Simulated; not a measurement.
Input file for the program:

Input:
```yaml
crystal:
  lattice:
    - [3.3580494395, 0.0, 0.0]
    - [-1.6790247197, 2.9081561217, 0.0]
    - [0.0, 0.0, 16.5521734503]
  atoms:
    - { symbol: Ti, position: [0.0, 0.0, 0.5] }
    - { symbol: Ti, position: [0.0, 0.0, 0.8331550013] }
    - { symbol: Ti, position: [0.0, 0.0, 0.1668449987] }
    - { symbol: S, position: [0.3333333333, 0.6666666667, 0.5863572091] }
    - { symbol: S, position: [0.3333333333, 0.6666666667, 0.9195214204] }
    - { symbol: S, position: [0.3333333333, 0.6666666667, 0.2532091555] }
    - { symbol: S, position: [0.6666666667, 0.3333333333, 0.7467908445] }
    - { symbol: S, position: [0.6666666667, 0.3333333333, 0.0804785796] }
    - { symbol: S, position: [0.6666666667, 0.3333333333, 0.4136427909] }
kpoints:
  mp_grid: { grid: [14, 14, 3] }
basis: { xc_grid: 2 }
hamiltonian:
  xc: pbe
  dispersion: d3bj
  pseudopotentials: { kind: paw }
scf:
  occupations: { method: gaussian, width: 0.05 }
relax:
  f_tol: 0.002
  max_steps: 60
  cell: { stress_tol: 0.015 }
output: { eigenvalues: true }
```

Output (shortened):

```
Pseudopotential: Ti, paw, valence charge 12
Pseudopotential: S, paw, valence charge 6
Functional definition: PBE
Crystal: 9 atoms, lattice volume = 161.644 Å³
Basis set: ecut = 420 eV, 3211 PW (Γ), exchange–correlation on 48×48×240 points (8 copies of the dense FFT grid, shifted against one another)
Bands: 45, of which v1, the nominal top of the filled ones, is band 36 counted from 1 (35 counted from 0)
Symmetry: 12 space group operations
Space group: P-3m1 (ITA 164), of the structure as read, at distance tolerance 5.4e-5 Å
k-points: 64 of 588
SCF iter   1: F=—  HF=-12926.534736 eV  |F-HF|=—  |Δ(HF+E_count)|=         —  Δρ=3.82e-3  dr2=4.53e-2  ethr=1.77e-3  ⟨swp⟩=5.8  Hψ=11318  notcnv=0
preconditioner: auto → Kerker (q_TF=auto, 2.384 Å⁻¹)
SCF iter   2: F=—  HF=-12926.528985 eV  |F-HF|=—  |Δ(HF+E_count)|=   5.75e-3  Δρ=1.61e-3  dr2=8.46e-3  ethr=6.30e-5  ⟨swp⟩=1.9  Hψ=3638  notcnv=0  defer=105
preconditioner: auto → Resta (q_TF=auto, 2.384 Å⁻¹)
SCF iter   3: F=—  HF=-12926.528881 eV  |F-HF|=—  |Δ(HF+E_count)|=   1.04e-4  Δρ=2.83e-4  dr2=2.44e-4  ethr=1.17e-5  ⟨swp⟩=2.0  Hψ=3385  notcnv=0  defer=105
SCF iter   4: F=—  HF=-12926.528898 eV  |F-HF|=—  |Δ(HF+E_count)|=   1.77e-5  Δρ=7.46e-5  dr2=1.00e-5  ethr=3.39e-7  ⟨swp⟩=2.0  Hψ=3865  notcnv=0  defer=105
SCF iter   5: F=—  HF=-12926.528464 eV  |F-HF|=—  |Δ(HF+E_count)|=   4.34e-4  Δρ=1.90e-5  dr2=9.96e-7  ethr=1.40e-8  ⟨swp⟩=2.0  Hψ=3785  notcnv=0  defer=105
SCF iter   6: F=-12926.528465 eV  HF=-12926.528465 eV  |F-HF|=5.02e-8  |Δ(HF+E_count)|=   7.74e-7  Δρ=4.95e-6  dr2=4.44e-8  ethr=1.39e-10  ⟨swp⟩=8.8  Hψ=11843  notcnv=0
SCF 1 converged in 6 iterations: F = -12926.528465 eV  dr2 = 4.44e-8
relax step   1: F+E_penalty+E_count = -12926.52846505 eV  Δ(F+E_penalty+E_count) = +0.000e0 eV  max|allowed force component| = 1.252e-2 eV/Å  Δτ_max = 0.0000 Å  P = +0.063 GPa  Ω = 161.644 Å³  (6 SCF iters, dr2 threshold 1.00e-7 eV, accepted)
Crystal: 9 atoms, lattice volume = 162.433 Å³
iter 1 solved again at ethr=1.03e-5 eV; its pass at ethr=3.10e-3 eV (dr2=7.43e-3 eV) is discarded
SCF iter   1: F=—  HF=-12926.529344 eV  |F-HF|=—  |Δ(HF+E_count)|=         —  Δρ=1.39e-3  dr2=7.41e-3  ethr=1.03e-5  ⟨swp⟩=1.8  Hψ=11449  notcnv=0
preconditioner: auto → Resta (q_TF=auto, 2.382 Å⁻¹)
SCF iter   2: F=—  HF=-12926.528730 eV  |F-HF|=—  |Δ(HF+E_count)|=   6.14e-4  Δρ=6.77e-4  dr2=1.46e-3  ethr=1.03e-5  ⟨swp⟩=1.1  Hψ=2886  notcnv=0
SCF iter   3: F=—  HF=-12926.528570 eV  |F-HF|=—  |Δ(HF+E_count)|=   1.60e-4  Δρ=1.14e-4  dr2=3.74e-5  ethr=2.03e-6  ⟨swp⟩=2.3  Hψ=3735  notcnv=0
SCF iter   4: F=—  HF=-12926.528265 eV  |F-HF|=—  |Δ(HF+E_count)|=   3.06e-4  Δρ=3.38e-5  dr2=2.84e-6  ethr=5.19e-8  ⟨swp⟩=2.3  Hψ=4200  notcnv=0
SCF iter   5: F=—  HF=-12926.528188 eV  |F-HF|=—  |Δ(HF+E_count)|=   7.68e-5  Δρ=9.96e-6  dr2=2.78e-7  ethr=3.94e-9  ⟨swp⟩=2.1  Hψ=4151  notcnv=0
SCF iter   6: F=-12926.528188 eV  HF=-12926.528188 eV  |F-HF|=1.08e-8  |Δ(HF+E_count)|=   1.46e-7  Δρ=2.35e-6  dr2=1.28e-8  ethr=2.90e-11  ⟨swp⟩=3.3  Hψ=11686  notcnv=0
SCF 2 converged in 6 iterations: F = -12926.528188 eV  dr2 = 1.28e-8
relax step   2: F+E_penalty+E_count = -12926.52818807 eV  Δ(F+E_penalty+E_count) = +2.770e-4 eV  max|allowed force component| = 2.769e-2 eV/Å  Δτ_max = 0.0184 Å  P = -0.011 GPa  Ω = 162.433 Å³  energy of the carried Pulay correction = -4.845e-5 eV  (6 SCF …
Crystal: 9 atoms, lattice volume = 162.046 Å³
iter 1 solved again at ethr=4.58e-6 eV; its pass at ethr=3.10e-3 eV (dr2=3.30e-3 eV) is discarded
SCF iter   1: F=—  HF=-12926.529354 eV  |F-HF|=—  |Δ(HF+E_count)|=         —  Δρ=9.83e-4  dr2=3.44e-3  ethr=4.58e-6  ⟨swp⟩=2.4  Hψ=11355  notcnv=0
preconditioner: auto → Kerker (q_TF=auto, 2.383 Å⁻¹)
SCF iter   2: F=—  HF=-12926.529161 eV  |F-HF|=—  |Δ(HF+E_count)|=   1.93e-4  Δρ=5.27e-4  dr2=1.22e-3  ethr=4.58e-6  ⟨swp⟩=1.0  Hψ=2880  notcnv=0
preconditioner: auto → Resta (q_TF=auto, 2.383 Å⁻¹)
SCF iter   3: F=—  HF=-12926.529073 eV  |F-HF|=—  |Δ(HF+E_count)|=   8.86e-5  Δρ=3.07e-4  dr2=3.11e-4  ethr=1.69e-6  ⟨swp⟩=2.2  Hψ=3514  notcnv=0
SCF iter   4: F=—  HF=-12926.529038 eV  |F-HF|=—  |Δ(HF+E_count)|=   3.48e-5  Δρ=6.56e-5  dr2=2.17e-5  ethr=4.32e-7  ⟨swp⟩=2.0  Hψ=3319  notcnv=0
SCF iter   5: F=—  HF=-12926.528701 eV  |F-HF|=—  |Δ(HF+E_count)|=   3.36e-4  Δρ=3.16e-5  dr2=2.98e-6  ethr=3.01e-8  ⟨swp⟩=2.0  Hψ=4050  notcnv=0
SCF iter   6: F=—  HF=-12926.528616 eV  |F-HF|=—  |Δ(HF+E_count)|=   8.51e-5  Δρ=5.41e-6  dr2=6.67e-8  ethr=4.14e-9  ⟨swp⟩=2.4  Hψ=4072  notcnv=0
SCF iter   7: F=—  HF=-12926.528616 eV  |F-HF|=—  |Δ(HF+E_count)|=   4.68e-8  Δρ=1.17e-6  dr2=2.88e-9  ethr=9.26e-11  ⟨swp⟩=2.0  Hψ=4415  notcnv=0
SCF iter   8: F=—  HF=-12926.528616 eV  |F-HF|=—  |Δ(HF+E_count)|=   3.17e-9  Δρ=4.39e-7  dr2=2.98e-10  ethr=4.00e-12  ⟨swp⟩=2.0  Hψ=4950  notcnv=0
SCF iter  10: F=-12926.528616 eV  HF=-12926.528616 eV  |F-HF|=0.00e0  |Δ(HF+E_count)|=  2.36e-11  Δρ=2.55e-8  dr2=1.53e-12  ethr=1.00e-12  ⟨swp⟩=5.1  Hψ=11421  notcnv=0
SCF 3 converged in 10 iterations: F = -12926.528616 eV  dr2 = 1.53e-12
relax step   3: F+E_penalty+E_count = -12926.52861631 eV  Δ(F+E_penalty+E_count) = -1.513e-4 eV  max|allowed force component| = 1.831e-3 eV/Å  Δτ_max = 0.0057 Å  P = +0.006 GPa  Ω = 162.046 Å³  energy of the carried Pulay correction = -2.470e-5 eV  (10 SCF iters, accepted)
Crystal: 9 atoms, lattice volume = 162.046 Å³
iter 1 solved again at ethr=6.89e-8 eV; its pass at ethr=3.10e-3 eV (dr2=4.96e-5 eV) is discarded
SCF iter   1: F=—  HF=-12926.529033 eV  |F-HF|=—  |Δ(HF+E_count)|=         —  Δρ=3.52e-5  dr2=4.59e-8  ethr=6.89e-8  ⟨swp⟩=3.1  Hψ=18258  notcnv=0
preconditioner: auto → Resta (q_TF=auto, 2.383 Å⁻¹)
SCF iter   2: F=—  HF=-12926.528634 eV  |F-HF|=—  |Δ(HF+E_count)|=   3.99e-4  Δρ=1.78e-5  dr2=1.25e-8  ethr=6.38e-11  ⟨swp⟩=2.5  Hψ=5243  notcnv=0
SCF iter   3: F=—  HF=-12926.528641 eV  |F-HF|=—  |Δ(HF+E_count)|=   7.01e-6  Δρ=2.61e-6  dr2=7.97e-10  ethr=1.73e-11  ⟨swp⟩=2.2  Hψ=3652  notcnv=0
SCF iter   4: F=—  HF=-12926.528642 eV  |F-HF|=—  |Δ(HF+E_count)|=   1.49e-7  Δρ=2.32e-7  dr2=1.37e-10  ethr=1.11e-12  ⟨swp⟩=1.2  Hψ=3136  notcnv=0
SCF iter   5: F=—  HF=-12926.528642 eV  |F-HF|=—  |Δ(HF+E_count)|=  3.64e-12  Δρ=7.70e-8  dr2=1.35e-11  ethr=1.00e-12  ⟨swp⟩=1.0  Hψ=2880  notcnv=0
iter 6 did not close the SCF: its close was put off for the readings that it lacked (scf_convergence_deferred on its scf_iter line)
SCF iter   6: F=-12926.528642 eV  HF=-12926.528642 eV  |F-HF|=1.82e-12  |Δ(HF+E_count)|=  3.64e-12  Δρ=7.75e-9  dr2=7.91e-14  ethr=1.00e-12  ⟨swp⟩=1.0  Hψ=2880  notcnv=0
iter 7 did not close the SCF: its close was put off for the readings that it lacked (scf_convergence_deferred on its scf_iter line)
SCF iter   7: F=-12926.528642 eV  HF=-12926.528642 eV  |F-HF|=0.00e0  |Δ(HF+E_count)|=  3.64e-12  Δρ=1.96e-9  dr2=1.39e-14  ethr=1.00e-12  ⟨swp⟩=1.0  Hψ=2880  notcnv=0
iter 8 did not close the SCF: its close was put off for the readings that it lacked (scf_convergence_deferred on its scf_iter line)
SCF iter   8: F=-12926.528642 eV  HF=-12926.528642 eV  |F-HF|=3.64e-12  |Δ(HF+E_count)|=    0.00e0  Δρ=2.04e-9  dr2=1.15e-14  ethr=1.00e-12  ⟨swp⟩=1.0  Hψ=2880  notcnv=0
iter 9 did not close the SCF: its close was put off for the readings that it lacked (scf_convergence_deferred on its scf_iter line)
SCF iter   9: F=-12926.528642 eV  HF=-12926.528642 eV  |F-HF|=3.64e-12  |Δ(HF+E_count)|=  3.64e-12  Δρ=6.50e-10  dr2=1.23e-15  ethr=1.00e-12  ⟨swp⟩=1.0  Hψ=2880  notcnv=0
SCF iter  10: F=-12926.528642 eV  HF=-12926.528642 eV  |F-HF|=1.82e-12  |Δ(HF+E_count)|=  3.64e-12  Δρ=3.64e-11  dr2=2.38e-18  ethr=1.00e-12  ⟨swp⟩=1.1  Hψ=6020  notcnv=0
SCF 4 converged in 10 iterations: F = -12926.528642 eV  dr2 = 2.38e-18
relax step   4: F+E_penalty+E_count = -12926.52864160 eV  Δ(F+E_penalty+E_count) = -2.529e-5 eV  max|allowed force component| = 1.828e-3 eV/Å  Δτ_max = 0.0000 Å  P = +0.006 GPa  Ω = 162.046 Å³  stress off target by 1.10e-2 GPa  SCF on the basis re-selected at …
basis re-selected at this cell: Δ(F+E_penalty+E_count) = -2.529e-5 eV, ΔP =  0.000 GPa vs the last step
the relaxation is at rest under the 12 symmetry operations that the run kept from its start: a minimum is not shown …
SCF converged after 10 iterations
Stability not checked: this state was not tested for a lower state beside it, because too few of the mixer's solves of this state at the end of the SCF gave a …
Free energy (F): -12926.528642 eV
Harris-Foulkes:  -12926.528642 eV  (|F-HF|=1.82e-12)
Internal energy: -12926.527221 eV  (E = F + TS)
E sigma→0 (E₀):  -12926.527932 eV
Entropy (-TS):   -0.001420 eV (-0.158 meV/atom)
Fermi energy:    8.661694 eV
--- Per-component energies (eV) ---
  E_band       = -585.066453
  E_kinetic    = 1461.482060
  E_local      = -4424.095160  (includes V_loc(G=0)·N_el)
  E_nonlocal   = 188.780572
  E_hartree    = 1810.800303
  E_xc         = -879.472047
  E_vxc        = -896.383331  (∫ρ·V_xc dr)
  E_paw        = -6741.020633  (= ΣΔE_a)
  E_vpaw       = -536.451610  (= ΣTr[D̂ρ^β])
  E_aug_tail   = 0.000411  (compensation charges beyond the density's cutoff)
  E_ewald      = -4339.315488
  E_disp       = -3.687238  (pairwise vdW)
  E_smearing   = -0.001420  (= −TS)
  E_closure    =  0.000000  (closes the sum)
  Σ components = -12926.528642   (vs F -12926.528642, Δ=0.00e0)
  [band-id]    e_kinetic+e_local+e_nonlocal+2·e_hartree+e_vxc+e_vpaw+e_augmentation_tail = -585.066453   (vs E_band -585.066453, Δ=-9.48e-8)
--- Forces (eV/Å), atoms counted from 1 ---
  atom   1  Ti     0.00000000     0.00000000     0.00000000
  atom   2  Ti     0.00000000     0.00000000     0.00048763
  atom   3  Ti     0.00000000     0.00000000    -0.00048763
  atom   4  S      0.00000000     0.00000000     0.00152493
  atom   5  S      0.00000000     0.00000000     0.00182777
  atom   6  S      0.00000000     0.00000000     0.00157571
  atom   7  S      0.00000000     0.00000000    -0.00157571
  atom   8  S      0.00000000     0.00000000    -0.00182777
  atom   9  S      0.00000000     0.00000000    -0.00152493
  max |Σ_I F_I| component: 1.85e-17 eV/Å
--- Stress (GPa, compression-positive) ---
        0.003931       0.000000       0.000000
        0.000000       0.003931       0.000000
        0.000000       0.000000       0.010966
  P = ⅓ Tr σ = 0.0063 GPa (0.063 kbar)
--- Band table (eV; the first three rows and the last of 64) ---
  k-point 0: bands = ["-48.8562", "-48.8562", "-48.8562", "-25.0991", "-25.0991", "-25.0989", "-25.0470", "-25.0470", "-25.0470", "-25.0470", "-25.0469", "-25.0469", "-5.3740", "-5.0503", "-5.0499", "-4.0182", "-4.0177", "-3.4668", "2.9784", "4.1072", …
  k-point 1: bands = ["-48.8562", "-48.8562", "-48.8562", "-25.0991", "-25.0990", "-25.0989", "-25.0470", "-25.0470", "-25.0470", "-25.0470", "-25.0469", "-25.0469", "-5.3351", "-5.2223", "-4.8713", "-4.2573", "-3.7480", "-3.5435", "3.1213", "3.5218", …
  k-point 2: bands = ["-48.8555", "-48.8555", "-48.8554", "-25.0975", "-25.0975", "-25.0973", "-25.0546", "-25.0546", "-25.0546", "-25.0487", "-25.0487", "-25.0487", "-5.3094", "-4.9898", "-4.9884", "-3.9908", "-3.9887", "-3.4538", "3.0577", "4.1369", …
  k-point 63: bands = ["-48.8397", "-48.8397", "-48.8396", "-25.1634", "-25.1634", "-25.1634", "-25.1399", "-25.1399", "-25.1398", "-25.0643", "-25.0642", "-25.0642", "-3.3478", "-3.3383", "-3.3305", "-3.2856", "-3.2746", "-3.2589", "3.9426", "4.0052", …
--- Relaxed structure (3 steps of the walk, 2 accepted, 1 SCFs on fresh bases) ---
  F+E_penalty+E_count = -12926.52864160 eV   max|allowed force component| = 1.828e-3 eV/Å   (the final SCF, on the basis selected at the relaxed cell)
  cell:  # Å, volume = 162.0458 Å³
    - [3.3603293351733607, -2.8887055118016853e-11, 1.1210499694872298e-19]
    - [-1.6801646675616635, 2.9101305693566473, 3.062765474462653e-19]
    - [5.525771396918832e-19, 2.0622459603602683e-18, 16.570798642619128]
  atoms:
    - { symbol: Ti, position: [0.0, 0.0, 0.49999999999999994] }
    - { symbol: Ti, position: [0.0, 0.0, 0.8333119040350675] }
    - { symbol: Ti, position: [0.0, 0.0, 0.16668809596493225] }
    - { symbol: S, position: [0.33333333333333337, 0.6666666666666666, 0.5861760746491237] }
    - { symbol: S, position: [0.33333333333333337, 0.6666666666666666, 0.9194898389328118] }
    - { symbol: S, position: [0.33333333333333337, 0.6666666666666666, 0.2528636871007032] }
    - { symbol: S, position: [0.6666666666666667, 0.3333333333333333, 0.7471363128992966] }
    - { symbol: S, position: [0.6666666666666667, 0.3333333333333333, 0.08051016106718818] }
    - { symbol: S, position: [0.6666666666666667, 0.3333333333333333, 0.4138239253508762] }
```

Cost: about 110 core-seconds (a rough figure) on shared cores.

Symmetry was held in the PBE+D3(BJ) relaxation. No spin polarisation was allowed.

Potentials: the later of the program's two PAW sets.

The program is a plane-wave DFT code.
